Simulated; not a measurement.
Space group Immm (No. 71); a = 4.2216 Å, b = 4.3519 Å, c = 6.0558 Å, α = β = γ = 90.00°

```csv
atom,site,symmetry,x,y,z
In,2a,mmm,0.0000,0.0000,0.0000
Sb,2c,mmm,0.0000,0.0000,0.5000
```

Q: List the strongest reflections for Cu Kα1 radiation (λ = 1.54056 Å).

A: Simulated powder pattern, Cu Kα1, λ = 1.54056 Å (kinematic, ideal powder, no thermal factors, no anomalous dispersion; the 30 strongest lines at most, above 1 %, up to 2θ = 90°):

```tsv
2θ (°)	d (Å)	I/Imax (%)	hkl
29.45	3.030	100	(110)
29.48	3.028	50	(002)
41.46	2.176	20	(020)
42.16	2.142	75	(112)
42.81	2.111	18	(200)
51.69	1.767	20	(022)
52.83	1.732	19	(202)
61.12	1.515	12	(220)
61.17	1.514	6.0	(004)
68.32	1.372	8.6	(130)
69.29	1.355	16	(222)
69.33	1.354	16	(114)
70.24	1.339	7.9	(310)
76.11	1.250	13	(132)
76.61	1.243	6.2	(024)
77.53	1.230	6.0	(204)
77.96	1.225	12	(312)
```

The structure was relaxed: r2SCAN+D4, not spin-polarised. This is a model phase: the elements were set into a structure type, and it need not exist. Worked out with spglib and pymatgen to 0.01 Å.
